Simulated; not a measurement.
Formation energies at 0 K from PBE (plane waves, PAW), against the elements in the same set-up, with no fitted corrections:

| phase | ΔH_f (eV/atom) |
|---|---|
| Zr3N4, Pnma (Pearson symbol oP28) | -1.526 |
| Zr2N, anti-rutile | -1.239 |

Task: Is ZrN, rock salt stable against these phases and the elements? Estimate its formation energy too.

Result: Its ΔH_f is -1.723 eV/atom. The lowest competing mixture is 0.70 Zr3N4 + 0.30 Zr2N (fractions of atoms) at -1.440 eV/atom, so it lies 283 meV/atom below it and is stable within this set. The full set behind this holds at least three quarters of the ordered compounds of these elements in the selection from the Crystallography Open Database that was checked; others could change the result.

Standing as an ambient phase not checked: Zr3N4, Pnma (Pearson symbol oP28); Zr2N, anti-rutile. All cells were relaxed under the symmetry of their starts (and spin orders); stability against distortions was not tested throughout. Rows with no word on spin ran without spin polarisation. Scalar-relativistic: spin–orbit coupling is off unless named, which matters more the heavier the elements.

Potentials: the later of the program's two PAW sets.

Formation energies count from the lowest solids of the elements computed at the same level, not from gases.
